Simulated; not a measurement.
Generalised stacking fault of NbC (rock salt) on the {100} plane. The cell below holds the perfect crystal with the plane normal along z; tilting its third vector by the shift puts one fault into each cell, between planes 2.24 Å apart, at fixed cell height.

```yaml
crystal:
  lattice:
    - [3.17148, 0.00000, 0.00000]
    - [0.00000, 3.17148, 0.00000]
    - [1.58574, 1.58574, 6.72773]
  atoms:
    - { symbol: Nb, position: [0.00000, 0.00000, 0.83333] }
    - { symbol: Nb, position: [0.33333, 0.33333, 0.16667] }
    - { symbol: Nb, position: [0.66667, 0.66667, 0.50000] }
    - { symbol: C, position: [0.50000, 0.50000, 0.83333] }
    - { symbol: C, position: [0.83333, 0.83333, 0.16667] }
    - { symbol: C, position: [0.16667, 0.16667, 0.50000] }
```

In-plane vectors a = (3.171, 0.000) Å, b = (0.000, 3.171) Å, area 10.06 Å². The shift is s times the vector a (length 3.171 Å), so s = 1 restores the start. The shift is rigid: no atom relaxes. γ = [E(shift) − E(0)] / area.

Level of theory: PBE (plane waves to 420 eV, PAW, scalar-relativistic). k mesh 13×13×13 (Γ-centred), Fermi-Dirac smearing 0.05 eV. E is the zero-smearing estimate. With partly filled bands, the k mesh leaves noise in γ, roughly 0.02 J/m² as judged from a few cases. Faults lie only 6.7 Å apart, and holding the cell height and the atoms raises γ above its relaxed value. NbC is run without spin polarisation. NbC was relaxed with its symmetry unable to fall. The zero of γ is zero shift. The last digit holds for this mesh only.

```tsv
s	γ (J/m²)
0.000	0.00
0.083	0.26
0.167	0.96
0.250	1.86
0.333	2.72
0.417	3.32
0.500	3.56
0.583	3.32
0.667	2.72
0.750	1.86
0.833	0.96
0.917	0.26
```

Q: Does γ have a local minimum between the ends of the line, and at which s?

A: No computed point is one.

Q: By a periodic cubic spline through the points, what shear stress does the steepest rise of γ from s = 0 correspond to?

A: 35 GPa. A slope of 1 mJ/m² per Å is 0.01 GPa.

(The slope of γ gives the shear force per area between the displaced halves; near zero shift its curvature is an elastic stiffness.)
